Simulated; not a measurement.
Mg₃Sb₂:
```
CELL_PARAMETERS angstrom
      4.56806     0.00000     0.00000
     -2.28403     3.95606     0.00000
      0.00000     0.00000     7.24331
ATOMIC_POSITIONS crystal
  Sb 0.33333 0.66667 0.22872
  Sb 0.66667 0.33333 0.77128
  Mg 0.00000 0.00000 0.00000
  Mg 0.33333 0.66667 0.63365
  Mg 0.66667 0.33333 0.36635
```

Relaxed with r²SCAN. Independent-particle spectrum: no excitons, no local fields, no scissors shift; 0.1 eV broadening; ε₁ of the summed bands alone.

Task: Tabulate the dielectric function from plane-wave PAW r²SCAN.

Result: 

| E (eV) | ε₁ xx | ε₂ xx | ε₁ zz | ε₂ zz |
|---|---|---|---|---|
| 0.0 | 11.16 | 0.00 | 12.51 | 0.00 |
| 0.3 | 11.24 | 0.00 | 12.61 | 0.00 |
| 0.6 | 11.47 | 0.00 | 12.94 | 0.00 |
| 0.9 | 11.90 | 0.00 | 13.54 | 0.00 |
| 1.2 | 12.59 | 0.00 | 14.57 | 0.00 |
| 1.5 | 13.70 | 0.00 | 16.39 | 0.00 |
| 1.8 | 16.06 | 0.27 | 21.28 | 0.79 |
| 2.1 | 17.48 | 2.41 | 21.87 | 9.02 |
| 2.4 | 20.24 | 3.92 | 19.10 | 12.11 |
| 2.7 | 25.62 | 9.85 | 21.46 | 13.93 |
| 3.0 | 19.40 | 21.16 | 19.55 | 23.98 |
| 3.3 | 13.00 | 26.72 | 4.34 | 30.92 |
| 3.6 | 5.23 | 25.78 | -2.79 | 22.66 |
| 3.9 | -3.47 | 23.11 | -2.90 | 16.04 |
| 4.2 | -5.39 | 17.03 | -3.43 | 17.87 |
| 4.5 | -6.02 | 14.50 | -7.14 | 14.19 |
| 4.8 | -7.45 | 12.49 | -8.22 | 10.68 |
| 5.1 | -7.58 | 8.69 | -7.43 | 7.96 |
| 5.4 | -6.71 | 6.87 | -6.57 | 6.15 |
| 5.7 | -5.92 | 5.42 | -5.82 | 5.31 |
| 6.0 | -5.34 | 4.49 | -5.74 | 4.21 |
| 6.3 | -4.80 | 3.71 | -4.93 | 3.17 |
| 6.6 | -4.27 | 3.23 | -4.30 | 2.64 |
| 6.9 | -4.09 | 2.69 | -3.88 | 2.25 |
| 7.2 | -3.61 | 2.08 | -3.36 | 1.90 |
| 7.5 | -3.17 | 1.78 | -3.12 | 1.60 |
| 7.8 | -2.79 | 1.52 | -2.71 | 1.25 |
| 8.1 | -2.51 | 1.34 | -2.33 | 1.08 |
| 8.4 | -2.26 | 1.15 | -2.02 | 0.98 |
| 8.7 | -2.02 | 0.99 | -1.82 | 0.90 |
| 9.0 | -1.81 | 0.86 | -1.61 | 0.79 |
| 9.3 | -1.63 | 0.73 | -1.45 | 0.74 |
| 9.6 | -1.44 | 0.62 | -1.31 | 0.63 |
| 9.9 | -1.26 | 0.54 | -1.14 | 0.54 |
| 10.2 | -1.09 | 0.46 | -0.98 | 0.51 |
| 10.5 | -0.94 | 0.42 | -0.86 | 0.48 |
| 10.8 | -0.81 | 0.37 | -0.76 | 0.45 |
| 11.1 | -0.67 | 0.34 | -0.68 | 0.41 |
| 11.4 | -0.56 | 0.34 | -0.59 | 0.35 |
| 11.7 | -0.49 | 0.32 | -0.48 | 0.31 |
| 12.0 | -0.40 | 0.30 | -0.40 | 0.30 |

Task: From ε at 3.7 eV (xx: 2.67 + 26.38i), find n, k, the normal reflectivity and the absorption coefficient.

Result: n = 3.82, k = 3.453, R = 57 %, α = 2kE/ħc = 1300000 cm⁻¹.

With all bands, ε∞ without local fields is 11.2 (xx = yy), 12.6 (zz).

Space group P-3m1 (La2O3 or Ni2Al3 type). The r²SCAN relaxation kept the symmetry of its start. Scalar-relativistic: spin–orbit coupling is off unless named, which matters more the heavier the elements.

Potentials: the later of the program's two PAW sets.
